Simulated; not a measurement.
Simulated powder pattern, Fe Kα, λ = 1.93735 Å (kinematic, ideal powder, no thermal factors, no anomalous dispersion; the 30 strongest lines at most, above 1 %, up to 2θ = 90°):

```tsv
2θ (°)	d (Å)	I/Imax (%)
33.60	3.351	100
39.00	2.902	60
56.33	2.052	42
67.21	1.750	43
70.64	1.676	15
83.76	1.451	7.3
```

The pattern belongs to a structure relaxed with LDA (plane waves, PAW).

Question: Which of these materials gives this?
A) LiI, rock salt
B) BeO, P6_3mc (Be on 2a, Be on 2b, O on 2a, O on 2b)
C) VC, rock salt

Answer: A, LiI, rock salt

Question: Give the lattice parameters.

Answer: a = 5.804 Å.

Space group Fm-3m (rock salt). Symmetry was held in the LDA relaxation; phonons on a q-mesh show no instability. Scalar-relativistic: spin–orbit coupling is off unless named, which matters more the heavier the elements.

Potentials: the later of the program's two PAW sets.
